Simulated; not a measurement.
## AcAs in the CrB-type structure

Method: PBEsol, scalar-relativistic; no spin polarisation; PAW, 600 eV, 8×8×6 k-mesh, Gaussian smearing of 0.05 eV; PAW files: the program's generated set soft_2.

```yaml
crystal:
  lattice:
    - [2.08813, -5.96957, 0.00000]
    - [2.08813, 5.96957, 0.00000]
    - [0.00000, 0.00000, 4.80490]
  atoms:
    - { symbol: Ac, position: [0.87634, 0.12366, 0.25000] }
    - { symbol: Ac, position: [0.12366, 0.87634, 0.75000] }
    - { symbol: As, position: [0.61733, 0.38267, 0.25000] }
    - { symbol: As, position: [0.38267, 0.61733, 0.75000] }
```

This is a trial structure made by placing the elements on a prototype's sites, so it needn't be the stable form.

The run above is the reference. The same cell was run again with other input settings; several of them aren't fit for production, so the rows show the settings' effect and aren't properties of the material.

```tsv
keys changed	outcome	ΔE (meV/atom)	P (GPa)	gap on the mesh (eV)	cell moment (μB)	largest force component (eV/Å)	SCF iterations	rough core-seconds	new warnings
none (reference)	converged	0.0	0.0	metal	–	0.005	–	–	–
```

ΔE is the energy with the smearing extrapolated to zero. It is left out where the change alters the Hamiltonian or the spin treatment. The varied runs start from atomic densities (corrected by the program's trained start where that serves), with the default search for lower states unless a row changes it.

Question: What happens with these changes: hamiltonian.hubbard: {"sites": [{"species": "Ac", "l": "f", "u_eff": 8.0}], "double_counting": "amf"}; scf.eigensolver.kind: "davidson"; scf.occupations.method: "gaussian" → "fermi_dirac"?

Answer: outcome converged, P (GPa) 0.0, gap on the mesh (eV) metal, largest force component (eV/Å) 0.008, SCF iterations 9, rough core-seconds 60, new warnings filled band counts differ across k points.

Question: What happens with these changes: hamiltonian.hubbard: {"sites": [{"species": "Ac", "l": "f", "u_eff": 6.0}], "double_counting": "fll"}?

Answer: outcome converged, P (GPa) 3.4, gap on the mesh (eV) metal, largest force component (eV/Å) 0.238, SCF iterations 9, rough core-seconds 60, new warnings filled band counts differ across k points.

Of the reference: These numbers lack spin–orbit coupling.
